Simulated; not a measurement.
Data:

Ce3Bi4Pd3:
```
Ce3Bi4Pd3
1.0
   -4.94793     4.94793     4.94793
    4.94793    -4.94793     4.94793
    4.94793     4.94793    -4.94793
Ce Bi Pd
6 8 6
Direct
  0.62500   0.37500   0.25000
  0.87500   0.12500   0.75000
  0.25000   0.62500   0.37500
  0.75000   0.87500   0.12500
  0.37500   0.25000   0.62500
  0.12500   0.75000   0.87500
  0.50000   0.00000   0.82704
  0.00000   0.32704   0.50000
  0.67296   0.67296   0.67296
  0.32704   0.50000   0.00000
  0.00000   0.82704   0.50000
  0.50000   0.00000   0.32704
  0.82704   0.50000   0.00000
  0.17296   0.17296   0.17296
  0.87500   0.25000   0.12500
  0.75000   0.37500   0.62500
  0.62500   0.75000   0.37500
  0.25000   0.12500   0.87500
  0.12500   0.87500   0.25000
  0.37500   0.62500   0.75000
```

This is the PBEsol-relaxed structure.

Task: All from PBEsol in a plane-wave PAW code, unless another level is named. Estimate the Young's modulus.

Result: 102 GPa.

Task: What about the highest zone-centre frequency (without LO–TO term)?

Result: 173 cm⁻¹.

Space group I-43d. The workflow started from a Materials Project entry (that database holds measured and hypothetical structures alike); the Crystallography Open Database copy checked does not list it. Whether it is the stable phase at ambient conditions was not checked. The cell was relaxed with PBEsol under the symmetry of its start; of distortions, only those at the zone centre were tested. No spin polarisation was allowed. The 4f shell is in the valence. No Hubbard U is applied. Scalar-relativistic: spin–orbit coupling is off unless named, which matters more the heavier the elements.

Potentials: the later of the program's two PAW sets.
